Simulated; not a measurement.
**GaCo: from a starting cell to a relaxed one**

The start is a generated cell, GaCo built in the AFLOW prototype AB_tP4_129_a_c (B10, as in PbO). A full variable-cell relaxation at zero pressure is run with PBEsol (plane waves to 420 eV, PAW, scalar-relativistic). The first steps use a coarse 10×10×8 k-mesh.

Input geometry:
```yaml
crystal:
  lattice:
    - [3.41584, 0.00000, 0.00000]
    - [0.00000, 3.41584, 0.00000]
    - [0.00000, 0.00000, 4.30424]
  atoms:
    - { symbol: Ga, position: [0.50000, 0.00000, 0.23680] }
    - { symbol: Ga, position: [0.00000, 0.50000, 0.76320] }
    - { symbol: Co, position: [0.00000, 0.00000, 0.00000] }
    - { symbol: Co, position: [0.50000, 0.50000, 0.00000] }
```
Spin-polarised start, with parallel moments on Co.

How large is the pressure on the unrelaxed cell, and of which sign?

+87.8 GPa (positive: the cell is compressed).

What is the largest force in the starting geometry, and on which atom (counted from 1)?

10.37 eV/Å, on Ga1, Ga2 (atoms numbered as listed).

How much energy is released per atom?

2.11 eV/atom.

How does the volume change?

-8.8 %, from 12.56 to 11.45 Å³/atom.

How do the shortest distances between atoms change?

The closest pairs of elements (up to four, under 3.6 Å), start → end: Co–Ga 1.99 → 2.46 Å; Co–Co 2.42 → 2.84 Å; Ga–Ga 3.16 → 2.84 Å.

What band gap does the relaxed structure have at this level?

No gap (metallic).

What magnetic moments remain?

Zero (the starting moments vanished).

Give the final cell and atomic positions.


Space group Pm-3m (No. 221); a = 2.840 Å, b = 2.840 Å, c = 2.840 Å, α = 90.00°, β = 90.00°, γ = 90.00°

```csv
atom,site,symmetry,x,y,z
Ga,1b,m-3m,0.5000,0.5000,0.5000
Co,1a,m-3m,0.0000,0.0000,0.0000
```

Final values are on a 16×16×16 k-mesh of the relaxed cell. No spin polarisation in the result: the starting moments vanished. A magnetic state may lie lower.

The run could not lose the symmetry of its start; a randomly shaken copy of 4 atoms returns to this structure.
